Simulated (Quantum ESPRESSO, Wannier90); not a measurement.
ZnSe (wurtzite): Wannier90 run

```xyz
4
Lattice="3.9968 0.0000 0.0000 -1.9984 3.4614 0.0000 0.0000 0.0000 6.5695" Properties=species:S:1:pos:R:3 pbc="T T T"
Zn     1.9984    -1.1538     0.0034
Zn    -1.9984     1.1538    -3.2814
Se     1.9984    -1.1538     2.4602
Se    -1.9984     1.1538    -0.8246
```

Structure: Materials Project mp-380, symmetrised, not relaxed again. COD (Crystallography Open Database) has the formula in 2 space groups, this one among them (matched by group alone). Method: LDA plane waves in Quantum ESPRESSO 7.5 (PseudoDojo norm-conserving files, 69 Ry, no spin polarisation, no spin-orbit coupling), Bloch states on a 6×6×4 mesh through Γ, Wannier90 4.0.1. Density: 12×12×6 mesh, cold smearing 0.01 Ry. Spin-orbit coupling, left out, would split the p-like bands by a few tenths of an eV.

A tight-binding model is made by disentanglement and projection with no localisation steps (num_iter = 0), so the 16 orbitals stay atom-like: hydrogen-like Zn: s;p; Se: s;p, axes along x, y, z; frozen window up to 2.57 eV relative to the valence-band maximum. It follows pw.x to 3.2 meV rms for states up to 2.1 eV relative to the valence-band maximum. Matrix elements depend on this choice of orbitals and windows. Bands 21–30 (Zn 3d 95 %) lie between the kept ones and are excluded.

Task: Which pairs of orbitals on different sites are coupled most strongly? Give distance, modulus and how many such pairs a cell has.

Result: 
```
orbital  orbital  distance of the centres (Å)  modulus (eV)  pairs
-------  -------  ---------------------------  ------------  -----
Se pz      Zn pz                         2.75          2.87      2
Se py      Zn py                         2.68          2.43      2
Se s       Zn pz                         2.66          2.31      2
Se pz       Zn s                         2.55          2.27      2
Se s       Zn py                         2.61          2.20      2
Se py       Zn s                         2.52          2.15      2
Se s       Zn px                         2.55          1.90      4
Se px       Zn s                         2.49          1.86      4
Se px      Zn py                         2.47          1.55      4
Se py      Zn px                         2.53          1.55      4
Se px      Zn px                         2.59          1.53      4
Se s        Zn s                         2.46          1.38      8
Se py      Zn pz                         2.46          1.30      2
Se pz      Zn py                         2.58          1.28      2
Se px      Zn px                         2.33          1.21      2
Se py      Zn py                         2.33          1.21      2
Se px      Zn px                         2.32          1.16      2
Se px      Zn pz                         2.43          1.12      4
Se pz      Zn px                         2.52          1.11      4
Se s       Zn py                         2.42          1.10      4
Se py       Zn s                         2.43          1.07      4
Se s       Zn pz                         2.39          0.79      6
Se pz       Zn s                         2.42          0.76      6
Se pz      Zn pz                         2.37          0.71      6
Se py      Zn pz                         2.37          0.65      4
Se pz      Zn py                         2.39          0.64      4
Se pz      Zn pz                         3.82          0.46      2
Zn px      Zn py                         3.77          0.43      4
Zn py      Zn pz                         3.86          0.40      2
Zn px      Zn px                         4.00          0.35      2
```
